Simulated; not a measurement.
# RaGa in the CsCl-type structure

Level of theory: DFT, PBEsol, scalar-relativistic, no spin polarisation; plane waves to 600 eV with PAW datasets, 8×8×8 k-mesh, Gaussian smearing of 0.05 eV; PAW files: the program's generated set soft_2.

```xyz
2
Lattice="4.0982 0.0000 0.0000 0.0000 4.0982 0.0000 0.0000 0.0000 4.0982" Properties=species:S:1:pos:R:3 pbc="T T T"
Ra    0.0000    0.0000    0.0000
Ga    2.0491    2.0491    2.0491
```

The cell came from substitution into a structure type; no database entry of this phase was matched, which doesn't show that none exists.

The cell is relaxed to zero pressure at this level.

The cell has space group Pm-3m (read at 0.01 Å). In it the stress is -0.02, -0.02, -0.02, 0.00, 0.00, 0.00 GPa and the largest force component 0.000 eV/Å. Each change below starts from this cell, without further relaxation. Stress is in GPa, positive in compression, in the order xx, yy, zz, yz, xz, xy; energies are counted from the cell above and are free energies with the smearing's entropy, which match forces and stress in a metal.

Task: One atom was moved along a Cartesian axis, and these forces appeared. Which atom, and about how far?
```tsv
atom	Fx (eV/Å)	Fy	Fz
Ra1	0.000	0.000	-0.244
Ga2	0.000	0.000	0.244
```

Result: Atom 1 (Ra) is moved by 0.12 Å along z; the energy changes by 14.6 meV per cell. Moving the other atom the opposite way is the same thing.

Task: A single strain component, atoms carried along, gave the stress -0.41, -1.36, -0.41, 0.00, 0.00, 0.00. Which component, and about how large?

Result: An engineering strain of 3 % in yy; the energy changes by 9.1 meV per cell.

Scalar-relativistic only: spin–orbit splittings of the heavy atoms' levels are missing.

Run times: 3 timed runs behind this (PBEsol single point; inputs of 2 atoms) took 5.2 to 6.9 s of wall time each, on 4 threads (processor not recorded). The program was a development build.
